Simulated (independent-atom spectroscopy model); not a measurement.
## Er₂In: photoelectron survey

Material: Er₂In, density 9.341 g/cm³ (from a cell in the Crystallography Open Database). Simulated without chemical shifts from Dirac-Slater cross sections, dipole angular factors and TPP-2M paths; analyser transmission is flat. The TPP-2M gap parameter is set to 0, which shortens the paths if the solid is an insulator. At this photon energy non-dipole terms are ignored and TPP-2M is extrapolated. Listed are full shells bound by more than 14 eV, with kinetic energy above 150 eV and area above 1 % of the strongest (a doublet is listed only if both partners pass the cuts on binding and kinetic energy, and then whole if its stronger partner passes 1 %); Auger lines and the 2s levels of N, O and F are left out, and shallow levels are bands in real solids.

Input settings:

```yaml
task: "xps"
elements: ["Er", "In"]
counts: [2, 1]
density: 9.341   # g/cm^3
photon_energy: 5414.7   # eV
source_analyser_angle: 60   # deg
valence_electrons: 21
tpp_gap_parameter: 0.0   # eV
```

Conditions: photon energy 5414.7 eV, 60° between source and analyser.

```
binding energy (eV)  assignment  relative intensity
               24.7    Er 5p3/2                 3.8
               31.4    Er 5p1/2                 2.2
               50.6       Er 5s                 2.5
               73.5       In 4p                 5.8
              122.9       In 4s                 2.7
              167.6       Er 4d                35.0
              320.2    Er 4p3/2                28.8
              366.2    Er 4p1/2                15.9
              443.9    In 3d5/2                 7.3
              449.8       Er 4s                14.2
              451.4    In 3d3/2                 5.2
              665.3    In 3p3/2                19.7
              703.2    In 3p1/2                10.9
              827.2       In 3s                11.9
             1409.0    Er 3d5/2                92.3
             1453.0    Er 3d3/2                67.3
             1812.0    Er 3p3/2               100.0
             2006.0    Er 3p1/2                51.2
             2206.0       Er 3s                37.9
             3730.0    In 2p3/2                60.9
             3938.0    In 2p1/2                30.6
             4238.0       In 2s                18.8
```
